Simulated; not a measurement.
antiCdI2-structured Ac₂S: a workflow

Method: PBEsol, scalar-relativistic; no spin polarisation; PAW, 600 eV, Γ-centred 8×8×4 mesh, 0.05 eV Gaussian smearing; PAW files: the program's generated set soft_2.

The cell came from substitution into a structure type; whether the compound takes it is for experiment to say.

Starting cell:

```xyz
3
Lattice="4.1220 0.0000 0.0000 -2.0610 3.5698 0.0000 0.0000 0.0000 7.1857" Properties=species:S:1:pos:R:3 pbc="T T T"
Ac    0.0000    2.3798    1.8990
Ac    2.0610    1.1899    5.2867
S     0.0000    0.0000    0.0000
```

The steps in volume:

```tsv
run	level	k-mesh	kind	V (Å³/atom)	P (GPa)	E − E(final) (meV/atom)	gap on the mesh (eV)
1	PBEsol	6×6×4	shape and atoms relaxed, volume fixed	35.24	0.0	–	metal
2	PBEsol	8×8×4	shape and atoms relaxed, volume fixed	35.24	0.2	0.2	metal
3	PBEsol	8×8×4	shape and atoms relaxed, volume fixed	35.39	0.1	0.0	metal
4	PBEsol	8×8×4	shape and atoms relaxed, volume fixed	35.47	0.0	0.0	metal
```

The final structure (symmetry read at 0.01 Å). It takes space group P-3m1 (No. 164, trigonal). The conventional cell has a = 4.157 Å, b = 4.157 Å, c = 7.112 Å, α = 90.00°, β = 90.00°, γ = 120.00°. Around Ac (site symmetry 3m) lie 3 S at 2.99 Å. S (site symmetry -3m) is surrounded by 6 Ac at 2.99 Å. (Neighbours are counted to 15 % beyond the shortest distance.)

At the final geometry the gap, band path included, is zero (metallic). The equation of state gives B0 = 38 GPa. Against the elements' standard states, run alike and uncorrected, the formation energy is -1.21 eV/atom. The runs in the table took roughly 3 core-minutes.

**What lies behind the numbers.**

A formal count (Ac³⁺, S²⁻) leaves 4 electrons a formula unit beyond the anions' closed shells. They go into the bands above the anion p states, which fits the metal found.

The equation of state has an unusual shape (B0′ outside 2.8 to 7.5), so B0 is less sure. For elements this heavy, spin–orbit coupling would shift levels and gaps; it isn't included here.
